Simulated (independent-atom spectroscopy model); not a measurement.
**X-ray reflectivity of VO₂ / Nb₂O₅ / In₂O₃ / SrTiO₃**

Model calculation of the specular X-ray reflectivity by Parratt recursion with Névot-Croce roughness and Henke factors; no beam divergence or background; θ is the grazing angle of incidence, not 2θ. Photon energy 10000 eV; layers from the top.

```csv
layer,density (g/cm³),thickness (nm),roughness of its top (nm)
VO₂,4,26.2,0.56
Nb₂O₅,4.56,15.8,0.66
In₂O₃,7.16,26.8,0.51
SrTiO₃,5.12,substrate,0.78
```

(θ (°), log₁₀ R): (0.060, -0.01), (0.070, -0.01), (0.080, -0.01), (0.090, -0.01), (0.100, -0.02), (0.110, -0.02), (0.120, -0.02), (0.130, -0.02), (0.140, -0.03), (0.150, -0.03), (0.160, -0.03), (0.170, -0.04), (0.180, -0.04), (0.190, -0.05), (0.200, -0.06), (0.210, -0.08), (0.220, -0.11), (0.230, -0.22), (0.240, -1.07), (0.250, -0.40), (0.260, -0.34), (0.270, -0.96), (0.280, -0.71), (0.290, -0.46), (0.300, -0.74), (0.310, -2.12), (0.320, -1.96), (0.330, -1.50), (0.340, -1.11), (0.350, -1.09), (0.360, -1.45), (0.370, -2.67), (0.380, -2.36), (0.390, -2.03), (0.400, -2.02), (0.410, -1.83), (0.420, -1.73), (0.430, -1.95), (0.440, -2.81), (0.450, -2.89)

The reflectivity stays below one half from 0.24° on. Away from its ends the grid shows 4 minima deeper than 0.02 in log₁₀ R, and log₁₀ R is -2.9 at 0.45°.
